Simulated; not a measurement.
Formation energies at 0 K from the unnamed program at the PBEsol level (PAW), against the elements in the same set-up, with no fitted corrections:

```tsv
phase	ΔH_f (eV/atom)
SiW, rock salt	0.547
Si2W, MoSi2 type	-0.451
```

**Question.** Is Si3W5, I4/mcm (Si on 4a, Si on 8h, W on 16k, W on 4b) stable against these phases and the elements? Estimate its formation energy too.

**Answer.** Its ΔH_f is -0.233 eV/atom. The lowest competing mixture is 0.56 Si2W + 0.44 W (fractions of atoms) at -0.254 eV/atom, so it lies 20 meV/atom above it and is unstable at 0 K at this level. In reality W5Si3 is a known compound of the W–Si phase diagram, so this verdict shouldn't be read as its absence in nature. The full set behind this holds at least three quarters of the ordered compounds of these elements in the selection from the Crystallography Open Database that was checked; others could change the result.

Constructed cells (a structure type filled with these elements, in neither database checked): SiW, rock salt. Unstable at this level: SiW, rock salt. All cells were relaxed under the symmetry of their starts (and spin orders); stability against distortions was not tested throughout. Rows with no word on spin ran without spin polarisation. Scalar-relativistic: spin–orbit coupling is off unless named, which matters more the heavier the elements.

Potentials: the later of the program's two PAW sets.

Formation energies count from the lowest solids of the elements computed at the same level, not from gases.
